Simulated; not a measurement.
Input file for the program:

Input:
```yaml
crystal:
  lattice:
    - [4.9151549751, 0.0, 0.0]
    - [0.0, 4.9151549751, 0.0]
    - [0.0, 0.0, 33.0]
  periodic: [true, true, false]
  atoms:
    - { symbol: Ba, position: [0.0, 0.5, 0.4495227207] }
    - { symbol: Te, position: [0.5, 0.0, 0.4455764532] }
    - { symbol: Te, position: [0.0, 0.5, 0.5544235468] }
    - { symbol: Ba, position: [0.5, 0.0, 0.5504772793] }
kpoints:
  mp_grid: { grid: [6, 6, 1] }
basis: { xc_grid: 2 }
hamiltonian:
  xc: pbe
  pseudopotentials: { kind: paw }
scf:
  occupations: { method: fixed }
output:
  optics: { e_range: [0.0, 10.0], de: 0.05, sigma: 0.1, bands: { spectra_wanted_up_to: 8 eV } }
```

Output (shortened):

```
output.optics: the spectra are integrated over the Brillouin zone by k·p interpolation around the k-points, where levels, occupations, output.optics.sigma and …
Pseudopotential: Ba, paw, valence charge 10
Pseudopotential: Te, paw, valence charge 16
Functional definition: PBE
Crystal: 4 atoms, lattice volume = 797.239 Å³
Basis set: ecut = 420 eV, 15611 PW (Γ), exchange–correlation on 72×72×450 points (8 copies of the dense FFT grid, shifted against one another)
Bands: 32, of which v1, the nominal top of the filled ones, is band 26 counted from 1 (25 counted from 0)
Symmetry: 16 space group operations
Space group: P4/nmm (ITA 129), of the structure as read, at distance tolerance 9.3e-5 Å
k-points: 10 of 36
SCF iter   1: F=—  HF=-25865.564472 eV  |F-HF|=—  |Δ(HF+E_count)|=         —  Δρ=3.37e-4  dr2=2.32e-3  ethr=1.77e-3  ⟨swp⟩=9.4  Hψ=1766  notcnv=0  defer=47
preconditioner: auto → Resta (q_TF=auto, 1.731 Å⁻¹)
SCF iter   2: F=—  HF=-25865.565799 eV  |F-HF|=—  |Δ(HF+E_count)|=   1.33e-3  Δρ=2.02e-4  dr2=6.02e-4  ethr=4.46e-6  ⟨swp⟩=7.5  Hψ=1060  notcnv=0  defer=42
SCF iter   3: F=—  HF=-25865.566561 eV  |F-HF|=—  |Δ(HF+E_count)|=   7.63e-4  Δρ=9.69e-5  dr2=1.53e-4  ethr=1.16e-6  ⟨swp⟩=4.6  Hψ=705  notcnv=0  defer=40
SCF iter   4: F=—  HF=-25865.566780 eV  |F-HF|=—  |Δ(HF+E_count)|=   2.18e-4  Δρ=2.46e-5  dr2=9.27e-6  ethr=2.94e-7  ⟨swp⟩=3.9  Hψ=639  notcnv=0  defer=40
SCF iter   5: F=—  HF=-25865.566781 eV  |F-HF|=—  |Δ(HF+E_count)|=   1.15e-6  Δρ=7.80e-6  dr2=8.15e-7  ethr=1.78e-8  ⟨swp⟩=3.0  Hψ=638  notcnv=0  defer=40
SCF iter   6: F=—  HF=-25865.566755 eV  |F-HF|=—  |Δ(HF+E_count)|=   2.60e-5  Δρ=2.90e-6  dr2=7.56e-8  ethr=1.57e-9  ⟨swp⟩=3.3  Hψ=649  notcnv=0  defer=40
SCF iter   7: F=—  HF=-25865.566755 eV  |F-HF|=—  |Δ(HF+E_count)|=   4.42e-7  Δρ=5.81e-7  dr2=4.11e-9  ethr=1.45e-10  ⟨swp⟩=3.8  Hψ=707  notcnv=0  defer=40
SCF iter   8: F=—  HF=-25865.566755 eV  |F-HF|=—  |Δ(HF+E_count)|=   2.47e-8  Δρ=1.17e-7  dr2=1.15e-10  ethr=7.91e-12  ⟨swp⟩=3.9  Hψ=679  notcnv=0  defer=40
SCF iter   9: F=-25865.566755 eV  HF=-25865.566755 eV  |F-HF|=4.00e-11  |Δ(HF+E_count)|=  9.57e-10  Δρ=2.96e-8  dr2=6.98e-12  ethr=1.00e-12  ⟨swp⟩=28.2  Hψ=3317  notcnv=0
SCF 1 converged in 9 iterations: F = -25865.566755 eV  dr2 = 6.98e-12
NSCF: frozen V_eff on 10 k-points
Optics k sum: 0 of 10 k-points
Optics k sum: 1 of 10 k-points
Optics k sum: 2 of 10 k-points
Optics k sum: 3 of 10 k-points
Optics k sum: 4 of 10 k-points
Optics k sum: 5 of 10 k-points
Optics k sum: 6 of 10 k-points
Optics k sum: 7 of 10 k-points
Optics k sum: 8 of 10 k-points
Optics k sum: 9 of 10 k-points
Optics k sum: 10 of 10 k-points
Optics k sum: 0 of 10 k-points
Optics k sum: 1 of 10 k-points
Optics k sum: 2 of 10 k-points
Optics k sum: 3 of 10 k-points
Optics k sum: 4 of 10 k-points
Optics k sum: 5 of 10 k-points
Optics k sum: 6 of 10 k-points
Optics k sum: 7 of 10 k-points
Optics k sum: 8 of 10 k-points
Optics k sum: 9 of 10 k-points
Optics k sum: 10 of 10 k-points
NSCF: frozen V_eff on 1 k-points
NSCF: frozen V_eff on 1 k-points
NSCF: frozen V_eff on 1 k-points
WARN: output.optics: on 21 of the rows wanted, those up to 8.000 eV, the energy-loss function is not bounded in the bands left out, and is left empty along …
SCF converged after 9 iterations
Free energy (F): -25865.566755 eV
Harris-Foulkes:  -25865.566755 eV  (|F-HF|=4.00e-11)
Internal energy: -25865.566755 eV  (E = F + TS)
E sigma→0 (E₀):  -25865.566755 eV
Fermi energy:    -4.321452 eV
--- Per-component energies (eV) ---
  E_band       = -1222.100915
  E_kinetic    = 697.764767
  E_local      = -65995.572924  (includes V_loc(G=0)·N_el)
  E_nonlocal   = -505.880837
  E_hartree    = 32947.938680
  E_xc         = -585.531785
  E_vxc        = -480.497994  (∫ρ·V_xc dr)
  E_paw        = -19777.558719  (= ΣΔE_a)
  E_vpaw       = -833.790882  (= ΣTr[D̂ρ^β])
  E_aug_tail   = -0.000355  (compensation charges beyond the density's cutoff)
  E_ewald      = 27353.274418
  E_smearing   =  0.000000  (= −TS)
  E_closure    = 0.000000  (closes the sum)
  Σ components = -25865.566755   (vs F -25865.566755, Δ=0.00e0)
  [band-id]    e_kinetic+e_local+e_nonlocal+2·e_hartree+e_vxc+e_vpaw+e_augmentation_tail = -1222.100865   (vs E_band -1222.100915, Δ=4.99e-5)
--- Band table (eV; the first three rows and the last of 10) ---
  k-point 0: bands = ["-39.0753", "-39.0753", "-39.0723", "-39.0721", "-39.0658", "-39.0658", "-39.0657", "-39.0657", "-39.0655", "-39.0655", "-31.4417", "-31.4293", "-16.8032", "-16.6926", "-16.6199", "-16.6199", "-16.5659", "-16.5659", "-13.5265", …
  k-point 1: bands = ["-39.0754", "-39.0753", "-39.0723", "-39.0721", "-39.0658", "-39.0658", "-39.0657", "-39.0657", "-39.0655", "-39.0655", "-31.4397", "-31.4290", "-16.8101", "-16.7494", "-16.6278", "-16.6197", "-16.6084", "-16.5615", "-13.4026", …
  k-point 2: bands = ["-39.0754", "-39.0754", "-39.0722", "-39.0721", "-39.0658", "-39.0658", "-39.0658", "-39.0657", "-39.0654", "-39.0654", "-31.4351", "-31.4289", "-16.8622", "-16.8586", "-16.6736", "-16.6435", "-16.5827", "-16.5554", "-13.1546", …
  k-point 9: bands = ["-39.0756", "-39.0756", "-39.0720", "-39.0720", "-39.0659", "-39.0659", "-39.0657", "-39.0657", "-39.0652", "-39.0652", "-31.4256", "-31.4256", "-16.7423", "-16.7423", "-16.7250", "-16.7250", "-16.6622", "-16.6622", "-13.3615", …
  ° read free of the cell's end (the report's vacuum.weakly_bound_levels)
```

Cost: about 4 core-minutes (a rough figure) on shared cores.

The layer was typed in or built on a layer type; whether it exists free-standing was not checked. Symmetry was held in the PBE relaxation; its stability against distortions is not shown here. Spin–orbit coupling is left out wherever it is not named.

Potentials: the later of the program's two PAW sets.

The program is a plane-wave DFT code.
